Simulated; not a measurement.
**Ga$_{2}$AsP: Sb on a Ga site**

Method: DFT PBE, scalar-relativistic, plane waves, PAW. Run with 420 eV cutoff, 2×2×2 k-mesh, shifted by half a step, Gaussian smearing of 0.01 eV, collinear spin in charge +1 alone.

Host crystal, relaxed:

```xyz
4
Lattice="1.9882 1.1479 6.4981 -1.9882 1.1479 6.4981 0.0000 -2.2957 6.4981" Properties=species:S:1:pos:R:3 pbc="T T T"
Ga    0.0000    0.0000   19.4448
Ga    0.0000    0.0000    9.7985
P     0.0000    0.0000   12.1848
As    0.0000    0.0000    2.4339
```

Supercell of 28 atoms, rows in host cell vectors: 0 -1 2; 2 0 -1; -1 2 0. Atoms relax at the host's cell from a start displaced at random by 0.05 Å near the defect, so other minima may exist. The cell is small, so energies carry finite-size errors of tenths of an eV. The host's Kohn–Sham gap is 0.73 eV.

Spin-orbit coupling is left out, which matters for the bands and energies of heavy elements.

Defect: Sb on a Ga site, charge +1.

Command:

```bash
dft run input.yaml --threads 4 --pin off --max-ram 10240MiB --backend cpu --events-out ev --progress --plain --runs-dir out
```

The input:

```yaml
crystal:
  lattice:
    - [1.9881641705, -5.7393355952, 6.4980656045]
    - [3.976328341, 4.5914684761, 6.4980656045]
    - [-5.9644925115, 1.147867119, 6.4980656045]
  atoms:
    - { symbol: Sb, position: [0.9876606537, 0.9908225019, 0.9896305467], spin: 0.2 }
    - { symbol: Ga, position: [0.5589611293, 0.1394969487, 0.2903359466] }
    - { symbol: Ga, position: [0.1393745408, 0.2908609592, 0.5585511782] }
    - { symbol: Ga, position: [0.7035295028, 0.4365767892, 0.8560069629] }
    - { symbol: Ga, position: [0.2907484853, 0.559088586, 0.1389935689] }
    - { symbol: Ga, position: [0.8564025049, 0.7036688654, 0.4360541146] }
    - { symbol: Ga, position: [0.436413339, 0.8565315161, 0.7031846201] }
    - { symbol: Ga, position: [0.5030963921, 0.5032257846, 0.5027042887] }
    - { symbol: Ga, position: [0.0804879962, 0.6419400402, 0.786348464] }
    - { symbol: Ga, position: [0.6417728051, 0.7868707455, 0.0800814881] }
    - { symbol: Ga, position: [0.2166074935, 0.9270296607, 0.3624825628] }
    - { symbol: Ga, position: [0.7867203577, 0.0806511458, 0.6413742182] }
    - { symbol: Ga, position: [0.3628609196, 0.2167532075, 0.9265004047] }
    - { symbol: Ga, position: [0.9268994929, 0.363017646, 0.2161880861] }
    - { symbol: P, position: [0.6250536199, 0.625218144, 0.6246799827] }
    - { symbol: P, position: [0.2296686714, 0.7403459616, 0.8977066693], spin: 0.2 }
    - { symbol: P, position: [0.7401701374, 0.8996809891, 0.2266814799], spin: 0.2 }
    - { symbol: P, position: [0.3317376201, 0.0558286504, 0.4849280167] }
    - { symbol: P, position: [0.8994884462, 0.2309036932, 0.7391586002], spin: 0.2 }
    - { symbol: P, position: [0.48530717, 0.3318608979, 0.0553185789] }
    - { symbol: P, position: [0.0557080939, 0.4854463241, 0.3313400377] }
    - { symbol: As, position: [0.1294299203, 0.1265588148, 0.1281112624], spin: 0.2 }
    - { symbol: As, position: [0.6925659246, 0.2685970606, 0.4073667788] }
    - { symbol: As, position: [0.2684423098, 0.4079329344, 0.6921726458] }
    - { symbol: As, position: [0.8401771042, 0.5576504399, 0.9804975109] }
    - { symbol: As, position: [0.4077859516, 0.6927056462, 0.2680630245] }
    - { symbol: As, position: [0.9808987571, 0.8403190392, 0.5571218059] }
    - { symbol: As, position: [0.5574957543, 0.9810668759, 0.8397683389] }
  host:
    lattice:
      - [1.9881641705, 1.147867119, 6.4980656045]
      - [-1.9881641705, 1.147867119, 6.4980656045]
      - [0.0, -2.2957342381, 6.4980656045]
    atoms:
      - { symbol: Ga, position: [0.9974648979, 0.9974648979, 0.9974648979] }
      - { symbol: Ga, position: [0.5026352223, 0.5026352223, 0.5026352223] }
      - { symbol: P, position: [0.6250471333, 0.6250471333, 0.6250471333] }
      - { symbol: As, position: [0.1248527365, 0.1248527365, 0.1248527365] }
total_charge: 1
basis:
  ecutwfc: 420
  xc_grid: 2
kpoints:
  mp_grid: { grid: [2, 2, 2], shift: [0.5, 0.5, 0.5] }
hamiltonian:
  xc: pbe
scf:
  occupations: { method: gaussian, width: 0.01 }
output:
  forces: true
  stress: false
  eigenvalues: true
  populations: true
  charged_corrections:
    defect_position: [0.9974649, 0.9974649, 0.9974649]
    epsilon: [[14.6703, 0.0, 0.0], [0.0, 14.6703, 0.0], [0.0, 0.0, 14.5656]]
  write_density: true
  write_potential: true
  elf: true
  volumetric_format: npy
magnetization:
  spin_polarized: true
relax:
  adjacent_minimum: "off"
  f_tol: 0.025
  max_steps: 45
```

From the output:

```
Warning: RAYON_NUM_THREADS=4 ignored (pool sized by the plan → 4); use --threads N
Crystal: 28 atoms, lattice volume = 622.841 Å³
Basis set: ecut = 420 eV, 12111 PW (Γ), exchange–correlation on 120×120×120 points (8 copies of the dense FFT grid, shifted against one another)
Bands: 195, of which v1, the nominal top of the filled ones, is band 162 counted from 1 (161 counted from 0)
Symmetry: 1 space group operations
Space group: P1 (ITA 1), of the structure as read, at distance tolerance 8.5e-5 Å
k-points: 4 of 8 (time reversal used)
relax step   1: F+E_penalty+E_count = -94962.64753770 eV  Δ(F+E_penalty+E_count) = +0.000e0 eV  max|allowed force component| = 6.603e-1 eV/Å  Δτ_max = 0.0000 Å
relax step   2: F+E_penalty+E_count = -94962.76157176 eV  Δ(F+E_penalty+E_count) = -1.140e-1 eV  max|allowed force component| = 5.394e-1 eV/Å  Δτ_max = 0.1512 Å
relax step   3: F+E_penalty+E_count = -94962.79266634 eV  Δ(F+E_penalty+E_count) = -3.109e-2 eV  max|allowed force component| = 1.405e-1 eV/Å  Δτ_max = 0.0448 Å
relax step   4: F+E_penalty+E_count = -94962.79546385 eV  Δ(F+E_penalty+E_count) = -2.798e-3 eV  max|allowed force component| = 2.455e-2 eV/Å  Δτ_max = 0.0258 Å
relax step   5: F+E_penalty+E_count = -94962.79546386 eV  Δ(F+E_penalty+E_count) = -1.713e-8 eV  max|allowed force component| = 2.457e-2 eV/Å  Δτ_max = 0.0000 Å
SCF converged after 3 iterations
Free energy (F): -94962.795464 eV
E sigma→0 (E₀):  -94962.795457 eV
Fermi energy:    8.074185 eV
```

The relaxation gained 0.15 eV in 5 steps. It took 3.3 min on 4 threads of Intel(R) Xeon(R) 6975P-C (Granite Rapids), on a shared host, peak memory 2.8 GiB.